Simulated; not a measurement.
Relaxed-ion elastic tensor of Zr (bcc (W type), Im-3m) in GPa (Voigt order), the unnamed program at the r²SCAN+D4 level (PAW); density 6.63 g/cm³, 22.86 Å³ per atom.

```tsv
	1	2	3	4	5	6
1	74.6	94.6	94.6	0.0	0.0	0.0
2	94.6	74.6	94.6	0.0	0.0	0.0
3	94.6	94.6	74.6	0.0	0.0	0.0
4	0.0	0.0	0.0	32.7	0.0	0.0
5	0.0	0.0	0.0	0.0	32.7	0.0
6	0.0	0.0	0.0	0.0	0.0	32.7
```

Question: Is the crystal mechanically stable?

Answer: No: the smallest eigenvalue of C is -20.0 GPa.

This is a known high-temperature phase of the composition, computed here at zero pressure and temperature. Symmetry was held in the r²SCAN+D4 relaxation. At this level the phase is mechanically unstable. The run is not spin-polarised. The pairwise dispersion correction was not fitted to metals. As this level gives no gap, shear constants depend on the k-mesh and smearing (Fermi–Dirac, 0.1 eV here).

Potentials: the later of the program's two PAW sets.
